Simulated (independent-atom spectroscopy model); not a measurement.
**X-ray reflectivity of Co / LiNbO₃ / MoSe₂ / MgO**

Model calculation of the specular X-ray reflectivity by Parratt recursion with Névot-Croce roughness and Henke factors; no beam divergence or background; θ is the grazing angle of incidence, not 2θ. Photon energy 8047.8 eV; layers from the top.

```tsv
layer	density (g/cm³)	thickness (nm)	roughness of its top (nm)
Co	8.42	6.63	0.94
LiNbO₃	4.56	7.22	0.55
MoSe₂	5.87	44.8	0.17
MgO	3.58	substrate	0.79
```

(θ (°), log₁₀ R): (0.070, -0.02), (0.090, -0.03), (0.110, -0.04), (0.130, -0.05), (0.150, -0.06), (0.170, -0.07), (0.190, -0.08), (0.210, -0.09), (0.230, -0.10), (0.250, -0.12), (0.270, -0.14), (0.290, -0.18), (0.310, -0.24), (0.330, -0.50), (0.350, -0.59), (0.370, -0.54), (0.390, -0.67), (0.410, -0.64), (0.430, -0.76), (0.450, -0.86), (0.470, -0.89), (0.490, -1.08), (0.510, -1.20), (0.530, -1.25), (0.550, -1.49), (0.570, -1.65), (0.590, -1.67), (0.610, -1.92), (0.630, -2.14), (0.650, -2.09), (0.670, -2.27), (0.690, -2.59), (0.710, -2.53), (0.730, -2.61), (0.750, -3.09), (0.770, -3.20), (0.790, -3.14), (0.810, -3.77), (0.830, -3.72), (0.850, -3.30), (0.870, -3.47), (0.890, -3.35), (0.910, -3.01), (0.930, -2.99), (0.950, -3.12), (0.970, -3.01), (0.990, -2.91), (1.010, -3.01), (1.030, -3.17), (1.050, -3.12)

The reflectivity stays below one half from 0.33° on. Away from its ends the grid shows 9 minima deeper than 0.02 in log₁₀ R, and log₁₀ R is -3.1 at 1.05°. Above the critical angle this step would barely resolve the fastest fringes.
